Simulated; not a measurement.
Starting cell, CaTiO3 (cubic perovskite):

```
CaTiO3
1.0
    3.84142     0.00000     0.00000
    0.00000     3.84142     0.00000
    0.00000     0.00000     3.84142
Ca Ti O
1 1 3
Direct
  0.00000   0.00000   0.00000
  0.50000   0.50000   0.50000
  0.00000   0.50000   0.50000
  0.50000   0.50000   0.00000
  0.50000   0.00000   0.50000
```

Scan: atom 5 (O, nearest neighbour Ti at 1.921 Å; its periodic images, 3.8 Å or more away, move with it) is displaced along Cartesian z, direction (0.000, 0.000, 1.000) in Cartesian axes, by s. The other atoms stay.

The numbers are results of PBEsol (plane waves to 420 eV, PAW, scalar-relativistic), not measurements. k mesh 7×7×7 (Γ-centred), Fermi-Dirac smearing 0.05 eV. Energies are smeared free energies. CaTiO3 is run without spin polarisation. CaTiO3 was relaxed with its symmetry unable to fall. The PAW data are the program's earlier set. This is a high-temperature form of CaTiO3. ΔE is measured from the undisplaced structure.

```tsv
s (Å)	ΔE (meV/cell)
-0.380	219.1
-0.304	withheld
-0.228	70.7
-0.152	30.0
-0.076	7.2
0.000	0.0
0.076	7.2
0.152	30.0
0.228	70.7
0.304	withheld
0.380	219.1
```

Q: Fit an even polynomial form (powers 2, 4) to the given rows and predict ΔE at s = -0.304.

A: Least squares on the 9 given rows: ΔE = (1267)·s² + (1733)·s⁴, in meV/cell with s in Å; root-mean-square residual 0.14 meV/cell. At -0.304 the fit gives 131.9 meV/cell; the calculation gives 132.7 meV/cell, so the interpolation is off by -0.8 (-0.6 %). The quadratic term alone would give 117.1 meV/cell.

(For displaced atoms, the force is minus the slope of the energy, and its curvature is a force constant, which sets phonon frequencies.)
